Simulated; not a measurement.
Starting cell, NbN (rock salt):

```
NbN
1.0
    0.00000     2.20561     2.20561
    2.20561     0.00000     2.20561
    2.20561     2.20561     0.00000
N Nb
1 1
Cartesian
  0.00000   0.00000   0.00000
  2.20561   2.20561   2.20561
```

Two-dimensional scan of atom 2 (Nb, nearest neighbour N at 2.206 Å; its periodic images, 3.1 Å or more away, move with it): u runs along (1.000, 0.000, 0.000), v along (0.000, 0.000, 1.000) (Cartesian). Cell and other atoms are fixed.

All values below come from r2SCAN (plane waves to 500 eV, PAW, scalar-relativistic). k mesh 15×15×15 (Γ-centred), Fermi-Dirac smearing 0.05 eV. Compression counts positive. With partly filled bands, energies and forces of such displacements shift with the k mesh and the smearing. NbN is run without spin polarisation. NbN was relaxed with its symmetry unable to fall. This is a high-temperature form of NbN.

| P (GPa) | u = -0.330 | u = -0.220 | u = -0.110 | u = 0.000 | u = 0.110 | u = 0.220 | u = 0.330 |
|---|---|---|---|---|---|---|---|
| v = -0.330 | 31.1 | 23.2 | … | 17.3 | … | 23.2 | 31.1 |
| v = -0.220 | 23.2 | 14.1 | 9.0 | … | 9.0 | 14.1 | 23.2 |
| v = -0.110 | … | 9.0 | 3.5 | 1.8 | 3.5 | 9.0 | … |
| v = 0.000 | 17.3 | … | 1.8 | 0.0 | 1.8 | … | 17.3 |
| v = 0.110 | … | 9.0 | 3.5 | 1.8 | 3.5 | 9.0 | … |
| v = 0.220 | 23.2 | 14.1 | 9.0 | … | 9.0 | 14.1 | 23.2 |
| v = 0.330 | 31.1 | 23.2 | … | 17.3 | … | 23.2 | 31.1 |

### Question
Some entries are withheld; supply them.

### Answer

- v = -0.330, u = -0.110: 18.7
- v = -0.330, u = 0.110: 18.7
- v = -0.220, u = 0.000: 7.4
- v = -0.110, u = -0.330: 18.7
- v = -0.110, u = 0.330: 18.7
- v = 0.000, u = -0.220: 7.4
- v = 0.000, u = 0.220: 7.4
- v = 0.110, u = -0.330: 18.7
- v = 0.110, u = 0.330: 18.7
- v = 0.220, u = 0.000: 7.4
- v = 0.330, u = -0.110: 18.7
- v = 0.330, u = 0.110: 18.7

(For displaced atoms, the force is minus the slope of the energy, and its curvature is a force constant, which sets phonon frequencies.)
